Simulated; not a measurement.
BaHfO3:
```yaml
crystal:
  lattice:
    - [4.17718, 0.00000, 0.00000]
    - [0.00000, 4.17718, 0.00000]
    - [0.00000, 0.00000, 4.17718]
  atoms:
    - { symbol: Ba, position: [0.00000, 0.00000, 0.00000] }
    - { symbol: Hf, position: [0.50000, 0.50000, 0.50000] }
    - { symbol: O, position: [0.00000, 0.50000, 0.50000] }
    - { symbol: O, position: [0.50000, 0.50000, 0.00000] }
    - { symbol: O, position: [0.50000, 0.00000, 0.50000] }
```

Relaxed with r²SCAN in a plane-wave PAW code. Indices refer to the conventional cell of Pm-3m, a = 4.1772 Å, b = 4.1772 Å, c = 4.1772 Å, α = 90.00°, β = 90.00°, γ = 90.00°.

Q: Simulate the powder diffraction pattern (Ag Kα, λ = 0.560885 Å; lines above 1 %) up to 2θ = 30°.

A: Simulated powder pattern, Ag Kα, λ = 0.560885 Å (kinematic, ideal powder, no thermal factors, no anomalous dispersion; the 30 strongest lines at most, above 1 %, up to 2θ = 30°):

```csv
2θ (°),d (Å),I/Imax (%),hkl
7.70,4.177,5.2,(100)
10.90,2.954,100,(110)
15.43,2.089,31,(200)
17.27,1.868,3.1,(210)
18.93,1.705,48,(211)
21.89,1.477,22,(220)
23.24,1.392,1.6,(221)+(300)
24.51,1.321,23,(310)
26.90,1.206,7.7,(222)
29.10,1.116,27,(321)
```

The r²SCAN relaxation kept the symmetry of its start; phonons on a q-mesh show no instability. The run is not spin-polarised. Spin–orbit coupling is left out wherever it is not named.

Potentials: the later of the program's two PAW sets.
